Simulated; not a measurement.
## CmAg2 (AlB2-type structure)

The computed numbers are results of PBE, scalar-relativistic (collinear spin) in a plane-wave PAW code at 420 eV, 8×8×10 k-mesh, Gaussian smearing of 0.05 eV. The datasets are the program's generated set soft_2.

```cif
data_structure
_symmetry_space_group_name_H-M 'P 1'
_symmetry_Int_Tables_number 1
_cell_length_a 4.8250
_cell_length_b 4.8250
_cell_length_c 3.4448
_cell_angle_alpha 90.000
_cell_angle_beta 90.000
_cell_angle_gamma 120.000
_cell_volume 69.45
loop_
_atom_site_label
_atom_site_type_symbol
_atom_site_fract_x
_atom_site_fract_y
_atom_site_fract_z
_atom_site_occupancy
Cm1 Cm 0.00000 0.00000 0.00000 1
Ag1 Ag 0.33333 0.66667 0.50000 1
Ag2 Ag 0.66667 0.33333 0.50000 1
```

The start was a prototype's sites filled with these elements, not a measured cell.

Magnetic state: ferromagnetic, site spin moments Cm 6.90 μB.

Path: Γ–M–K–Γ–A–L–H–A | L–M | H–K, with Γ = (0.000, 0.000, 0.000), M = (0.500, 0.000, 0.000), K = (0.333, 0.333, 0.000), A = (0.000, 0.000, 0.500), L = (0.500, 0.000, 0.500), H = (0.333, 0.333, 0.500) in reciprocal vectors of the calculation's cell.

Is it a metal or an insulator, and if it has a gap, where are the band edges on this path?

A metal: bands cross the Fermi level.

Levels between -6 and 6 eV from the Fermi level at the path's named points:
| point | spin | below E_F (eV) | above E_F (eV) |
| --- | --- | --- | --- |
| Γ | up | -5.50 -4.87 -4.87 -4.80 -4.80 -4.73 -4.73 -4.59 -4.05 -4.05 -3.23 -3.23 -3.17 -3.16 -3.10 -3.02 -3.02 -0.35 -0.29 -0.29 | 4.13 4.46 4.46 |
| Γ | down | -5.43 -4.86 -4.86 -4.71 -4.71 -4.60 -4.60 -4.51 -4.03 -4.03 | 0.33 0.33 0.46 0.51 0.51 0.74 0.80 0.85 0.85 1.01 4.50 5.89 5.89 |
| M | up | -5.82 -5.41 -5.23 -4.90 -4.88 -4.69 -4.62 -4.42 -4.18 -3.98 -3.93 -3.37 -3.35 -3.17 -3.17 -3.16 -3.03 -2.98 -2.55 -0.20 | 1.31 2.14 2.65 3.33 4.58 |
| M | down | -5.72 -5.35 -5.17 -4.85 -4.84 -4.55 -4.54 -4.17 -3.95 -3.89 -3.88 -2.51 | 0.20 0.52 0.60 0.71 0.74 0.82 0.88 0.94 2.03 3.18 3.77 4.41 |
| K | up | -6.00 -5.27 -5.27 -4.95 -4.95 -4.87 -4.45 -4.45 -3.82 -3.56 -3.45 -3.42 -3.42 -3.15 -3.15 -3.02 -2.99 -2.74 -2.37 -2.37 | 0.75 2.87 2.87 3.91 3.91 |
| K | down | -5.87 -5.23 -5.23 -4.87 -4.87 -4.80 -4.42 -4.42 -3.81 -3.40 -2.40 -2.31 -2.31 | 0.52 0.52 0.69 0.72 0.76 0.76 0.94 2.09 3.90 3.90 5.12 5.12 |
| A | up | -5.43 -5.43 -5.38 -5.06 -5.06 -4.78 -4.78 -4.17 -4.17 -3.56 -3.50 -3.32 -3.32 -3.25 -3.15 -3.08 -3.08 -2.94 -1.65 | 1.47 1.47 3.00 3.00 5.21 5.21 5.55 |
| A | down | -5.37 -5.37 -5.28 -4.95 -4.95 -4.77 -4.77 -4.14 -4.14 -3.54 -2.50 -1.75 | 0.36 0.36 0.51 0.63 0.77 0.90 0.90 2.39 2.39 4.04 4.04 5.62 5.62 5.88 |
| L | up | -5.53 -5.41 -5.38 -5.34 -5.26 -4.59 -4.19 -4.03 -3.87 -3.55 -3.43 -3.21 -3.16 -3.15 -3.08 -3.06 -2.97 -2.23 -0.81 -0.15 | 0.15 0.88 3.27 3.56 |
| L | down | -5.46 -5.35 -5.33 -5.25 -5.19 -4.50 -4.16 -3.83 -3.81 -3.53 -1.91 -0.34 -0.13 | 0.34 0.40 0.52 0.69 0.70 0.82 0.89 1.31 1.63 4.36 4.89 |
| H | up | -5.68 -5.57 -5.23 -5.23 -4.77 -4.77 -4.17 -4.06 -4.06 -3.41 -3.38 -3.16 -3.14 -3.14 -3.10 -3.10 -3.01 -2.04 -2.04 | 0.25 0.25 1.50 3.06 5.34 5.34 5.99 5.99 |
| H | down | -5.59 -5.53 -5.15 -5.15 -4.72 -4.72 -4.04 -3.96 -3.96 -3.37 -1.73 -1.73 | 0.41 0.45 0.45 0.69 0.69 0.69 0.80 1.18 1.18 2.04 4.00 |

Without a U the 5f levels of Cm lie too near the Fermi level, so their share of the states there, and what hangs on it, is overstated. Scalar-relativistic only: spin–orbit splittings of the heavy atoms' levels are missing. The run wasn't fully tested for a lower electronic state. Site moments are of spin, integrated over atomic spheres. The moments were started parallel, and the real magnetic order may be another.

Cost: the run behind this (3 atoms in its input, 2 SCF iterations) took 98 s of wall time on 2 threads (processor not recorded). The program was a development build.
